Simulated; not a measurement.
Data:

Starting cell, Nb$_{2}$AlC (space group P6_3/mmc):

```
CELL_PARAMETERS angstrom
      6.15391     0.00000     0.00000
     -1.53848     2.66472     0.00000
      0.00000     0.00000    13.74008
ATOMIC_POSITIONS crystal
  Al 0.16667 0.66667 0.75000
  Al 0.66667 0.66667 0.75000
  Al 0.33333 0.33333 0.25000
  Al 0.83333 0.33333 0.25000
  Nb 0.16667 0.66667 0.08902
  Nb 0.66667 0.66667 0.08902
  Nb 0.33333 0.33333 0.91098
  Nb 0.83333 0.33333 0.91098
  Nb 0.33333 0.33333 0.58902
  Nb 0.83333 0.33333 0.58902
  Nb 0.16667 0.66667 0.41098
  Nb 0.66667 0.66667 0.41098
  C  0.00000 0.00000 0.00000
  C  0.50000 0.00000 0.00000
  C  0.00000 0.00000 0.50000
  C  0.50000 0.00000 0.50000
```

The atoms are displaced by Q × the pattern below (from a DFPT mode at M = (0.5, 0.0, 0.0), largest move 1; Q in Å), at fixed cell. (q is in reciprocal vectors of the primitive cell; the cell shown is doubled to hold the pattern.)

| atom | x | y | z |
|---|---|---|---|
| Al1 | 0.000 | 0.000 | -1.000 |
| Al2 | 0.000 | 0.000 | 1.000 |
| Al3 | 0.000 | 0.000 | 1.000 |
| Al4 | 0.000 | 0.000 | -1.000 |
| Nb5 | -0.106 | -0.061 | -0.034 |
| Nb6 | 0.106 | 0.061 | 0.034 |
| Nb7 | 0.106 | 0.061 | 0.034 |
| Nb8 | -0.106 | -0.061 | -0.034 |
| Nb9 | -0.106 | -0.061 | 0.034 |
| Nb10 | 0.106 | 0.061 | -0.034 |
| Nb11 | 0.106 | 0.061 | -0.034 |
| Nb12 | -0.106 | -0.061 | 0.034 |
| C13 | 0.043 | 0.025 | -0.087 |
| C14 | -0.043 | -0.025 | 0.087 |
| C15 | -0.043 | -0.025 | -0.087 |
| C16 | 0.043 | 0.025 | 0.087 |

Calculation: LDA (plane waves to 420 eV, PAW, scalar-relativistic). k mesh 17×17×4 (Γ-centred), Fermi-Dirac smearing 0.05 eV. The energy includes the smearing's −TS. With partly filled bands, energies and forces of such displacements shift with the k mesh and the smearing. Nb2AlC is run without spin polarisation. Nb2AlC was relaxed with its symmetry unable to fall. This structure of Nb2AlC comes from the Materials Project and wasn't matched to a measured cell, so whether it has been observed is unchecked. ΔE is measured from the undisplaced structure.

The scan covers Q from -0.280 to 0.280 Å in 13 points.

Task: Which space group does the distorted structure have?

Result: Pnma (No. 62), lowered from P6_3/mmc.

Task: What is the energy change at Q = 0.280 Å?

Result: 2067 meV/cell.

Task: What harmonic wavenumber does the curvature at Q = 0 give?

Result: 340 cm⁻¹.

(A displaced cell: forces are minus the slopes of the energy, force constants its curvatures, and phonons follow from these.)
